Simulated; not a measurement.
# TiC2, settings compared

Input:

```yaml
crystal:
  lattice:
    - [0.0, 2.405558, 2.405558]
    - [2.405558, 0.0, 2.405558]
    - [2.405558, 2.405558, 0.0]
  atoms:
    - { symbol: Ti, position: [0.0, 0.0, 0.0] }
    - { symbol: C, position: [0.25, 0.25, 0.25] }
    - { symbol: C, position: [0.75, 0.75, 0.75] }
  symmetry: { tolerance: 0.0003 }
kpoints:
  mp_grid: { grid: [6, 6, 6], shift: [0, 0, 0] }
magnetization:
  spin_polarized: false
scf:
  occupations: { method: fermi_dirac }
hamiltonian:
  pseudopotentials: { kind: paw }
  xc: pbe
basis:
  ecutwfc: 420
output:
  forces: true
  stress: true
  eigenvalues: true
```

Launch command:

```bash
dft run input.yaml --threads 1 --pin off --max-ram 2560MiB --backend cpu --events-out ev --progress --plain --runs-dir out
```

Origin of the cell: a known structure type with other elements, at an estimated volume, so it need not be a known compound.

The smearing width isn't typed, so it takes its default of 0.1 eV.

Output of this run (shortened):

```
Pseudopotentials: kind: paw
Pseudopotential: Ti, paw, valence charge 12, recommended cutoff 420 eV (normal), Ti.paw
Pseudopotential: C, paw, valence charge 4, recommended cutoff 420 eV (normal), C.paw
Functional definition: PBE
  exchange = pbe_x(kappa = kappa, mu = beta*pi^2/3)
  correlation = pbe_c(beta = beta)
Crystal: 3 atoms, lattice volume = 27.841 Å³
Basis set: ecut = 420 eV, 537 PW (Γ), exchange–correlation on 48×48×48 points (8 copies of the dense FFT grid, shifted against one another)
Bands: 14, of which v1, the nominal top of the filled ones, is band 10 counted from 1 (9 counted from 0)
Symmetry: 48 space group operations
Space group: Fm-3m (ITA 225), of the structure as read, at distance tolerance 9.1e-4 Å
k-points: 16 of 216
[… 4 lines left out …]
Initial density: superposition of atomic densities (neutral atoms: chi_scale 0, normalization atom), corrected by the library's trained network
Functional: x = pbe(κ = 0.804, μ = 0.219515), c = pbe(β = 0.066725)
SCF iter   1: F=—  HF=-2997.187045 eV  Δρ=1.09e-2  dr2=4.15e-2
SCF iter   2: F=—  HF=-2997.182104 eV  Δρ=6.50e-3  dr2=1.54e-2
SCF iter   3: F=—  HF=-2997.179307 eV  Δρ=4.11e-4  dr2=2.30e-5
SCF iter   4: F=—  HF=-2997.179319 eV  Δρ=6.87e-5  dr2=1.19e-6
SCF iter   5: F=-2997.179319 eV  HF=-2997.179319 eV  Δρ=1.14e-5  dr2=1.88e-8
SCF iter   6: F=-2997.179319 eV  HF=-2997.179319 eV  Δρ=1.90e-6  dr2=8.25e-10
SCF 1 converged in 6 iterations: F = -2997.179319 eV  dr2 = 8.25e-10
SCF converged after 6 iterations
Free energy (F): -2997.179319 eV
Harris-Foulkes:  -2997.179319 eV  (|F-HF|=4.16e-10)
Internal energy: -2997.113247 eV  (E = F + TS)
E sigma→0 (E₀):  -2997.146283 eV
Entropy (-TS):   -0.066072 eV (-22.024 meV/atom)
Fermi energy:    13.272996 eV
--- Per-component energies (eV) ---
  E_band       = -111.100741
  E_kinetic    = 449.555349
  E_local      = -960.883280  (includes V_loc(G=0)·N_el)
  E_nonlocal   = 61.858352
  E_hartree    = 381.317186
  E_xc         = -194.607721
  E_vxc        = -242.512506  (∫ρ·V_xc dr)
  E_paw        = -1244.172709  (= ΣΔE_a)
  E_vpaw       = -181.752347  (= ΣTr[D̂ρ^β])
  E_aug_tail   = 0.000118  (compensation charges beyond the density's cutoff)
  E_ewald      = -1490.180542
  E_smearing   = -0.066072  (= −TS)
  Σ components = -2997.179319   (vs F -2997.179319, Δ=0.00e0)
--- Forces (eV/Å), atoms counted from 1 ---
  atom   1  Ti    -0.000000     0.000000    -0.000000
  atom   2  C      0.000000    -0.000000     0.000000
  atom   3  C     -0.000000    -0.000000    -0.000000
  max |Σ_I F_I| component: 3.24e-17 eV/Å
--- Stress (GPa, compression-positive) ---
       26.364636      -0.000000       0.000000
       -0.000000      26.364636       0.000000
        0.000000      -0.000000      26.364636
  P = ⅓ Tr σ = 26.3646 GPa (263.646 kbar)
```

The same input was run again with these changes:

1. `kpoints.mp_grid.shift` [0, 0, 0] → [0.5, 0.5, 0.5]
2. `scf.mixing.algorithm` default → msr1; `scf.mixing.beta` default → 0.05; `scf.mixing.ndim` default → 8; `hamiltonian.hubbard` default → { sites: [{ species: Ti, l: d, u_eff: 4.0 }], double_counting: fll }
3. `hamiltonian.hubbard` default → { sites: [{ species: Ti, l: d, u_eff: 8.0 }], double_counting: amf }; `basis.ecutwfc` 420 → "250 eV"
4. `crystal.lattice` scaled; `scf.max_iter` default → 50

```json
{"run": "base", "end": "converged", "SCF iterations": "6", "P (GPa)": "26.36", "max force component (eV/Å)": "0.000", "moment (μB)": "–", "ΔE(σ→0) (meV/atom)": "0"}
{"run": "1", "end": "converged", "SCF iterations": "6", "P (GPa)": "26.60", "max force component (eV/Å)": "0.079", "moment (μB)": "–", "ΔE(σ→0) (meV/atom)": "-14.65"}
{"run": "2", "end": "converged", "SCF iterations": "9", "P (GPa)": "32.39", "max force component (eV/Å)": "0.000", "moment (μB)": "–", "ΔE(σ→0) (meV/atom)": "–"}
{"run": "3", "end": "converged", "SCF iterations": "8", "P (GPa)": "22.95", "max force component (eV/Å)": "0.000", "moment (μB)": "–", "ΔE(σ→0) (meV/atom)": "–"}
{"run": "4", "end": "converged", "SCF iterations": "6", "P (GPa)": "613.51", "max force component (eV/Å)": "0.000", "moment (μB)": "–", "ΔE(σ→0) (meV/atom)": "–"}
```

Energies are compared only where functional, datasets, charge and starting cell are the same.

Not properties of the system: run 3 (too coarse or loose: `basis.ecutwfc` = "250 eV"), run 4 (a lattice far too small).

Caveats of the base run: no moments, though an odd count or open d shells may carry them; the given cell is far from equilibrium, with atoms too close or a volume far off; the k mesh is coarse if the cell is a metal.

Run 1: the k mesh keeps only part of the crystal's symmetry.
Run 3: the cutoff lies below the datasets' advice.

The base run ran for 0.59 s on 1 thread of Arm Neoverse V2, with other jobs on the host, peak memory 0.26 GiB, from the program's own first density.
